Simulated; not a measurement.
Si2Ni: computed property card

Si₂Ni:
```cif
data_NiSi2
_chemical_formula_sum 'Ni1 Si2'
_space_group_name_H-M_alt 'P-3m1'
_space_group_IT_number 164
_space_group_name_Hall '-P 3 2"'
_cell_length_a 2.84715
_cell_length_b 2.84715
_cell_length_c 5.29187
_cell_angle_alpha 90.000
_cell_angle_beta 90.000
_cell_angle_gamma 120.000
loop_
_atom_site_label
_atom_site_type_symbol
_atom_site_symmetry_multiplicity
_atom_site_Wyckoff_symbol
_atom_site_fract_x
_atom_site_fract_y
_atom_site_fract_z
_atom_site_occupancy
Ni1 Ni 1 a 0.00000 0.00000 0.00000 1
Si1 Si 2 d 0.33333 0.66667 0.31554 1
```

Space group P-3m1 (No. 164); conventional cell a = 2.8471 Å, b = 2.8471 Å, c = 5.2919 Å, α = 90.00°, β = 90.00°, γ = 120.00°.

Method: PBEsol in a plane-wave PAW code. Geometry: relaxed at this level of theory. Other levels are named where they apply.

Cell and energy:

* **Volume per atom**: 12.38 Å³
* **Density**: 5.13 g/cm³
* **Formation energy from the elements (no fitted shifts)**: -0.23 eV/atom

Electronic structure:

Electronic character: metallic (no gap)
Density of states at the Fermi level: 0.28 states/eV per atom (mean over ±0.08 eV)

Magnetism:

- Magnetic order: non-magnetic (starting moments vanished)

Mechanics:

- Bulk modulus (Birch–Murnaghan fit) = 137 GPa
- Pressure derivative B′ = 4.5

Phonons:

Highest zone-centre frequency: 423 cm^-1
Zone-centre stability: no imaginary mode at Γ

The start of the workflow was typed in or built on a structure type; neither database checked (COD, Materials Project) lists it. It is not the phase usual at ambient conditions (space group No. 225). The PBEsol relaxation kept the symmetry of its start. The workflow began spin-polarised and lost its moments. The volume moved by -27 % from the start of the relaxation. As this level gives no gap, phonon frequencies hold no LO–TO term and depend on the k-mesh and smearing (Fermi–Dirac, 0.1 eV here). The references are the lowest solids computed at this level, not always the standard phases.

Potentials: the earlier of the program's two PAW sets. The files were generated under PBE; for other functionals the program regenerates the frozen cores, and for LDA and PBEsol the local potential too.
